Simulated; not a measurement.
Crystals of one structure type (rutile), relaxed and computed with an electronic-structure code at the PBE level (PAW).

```json
[
 {"crystal": "SiSe2", "a (Å)": "6.158", "V (Å³/atom)": "22.40", "ΔH_f (eV/atom)": "-0.07", "gap (eV)": "none"},
 {"crystal": "GeSe2", "a (Å)": "6.221", "V (Å³/atom)": "24.48", "ΔH_f (eV/atom)": "0.07", "gap (eV)": "none"},
 {"crystal": "ZrSe2", "a (Å)": "(withheld)", "V (Å³/atom)": "(withheld)", "ΔH_f (eV/atom)": "(withheld)", "gap (eV)": "(withheld)"},
 {"crystal": "SnSe2", "a (Å)": "6.566", "V (Å³/atom)": "28.90", "ΔH_f (eV/atom)": "-0.14", "gap (eV)": "none"},
 {"crystal": "PtSe2", "a (Å)": "5.781", "V (Å³/atom)": "22.41", "ΔH_f (eV/atom)": "-0.06", "gap (eV)": "none"}
]
```

Task: Complete the blanks.

Result: 
- ZrSe2, a (Å): 6.493
- ZrSe2, V (Å³/atom): 26.97
- ZrSe2, ΔH_f (eV/atom): -1.21
- ZrSe2, gap (eV): 0.08

Constructed cells (a structure type filled with these elements, in neither database checked): SiSe2, rutile; GeSe2, rutile; ZrSe2, rutile; SnSe2, rutile; PtSe2, rutile. All cells were relaxed under the symmetry of their starts (and spin orders); stability against distortions was not tested throughout. Rows with no word on spin ran without spin polarisation. Spin–orbit coupling is left out wherever it is not named.

Potentials: the later of the program's two PAW sets.

Formation energies count from the lowest solids of the elements computed at the same level, not from gases.
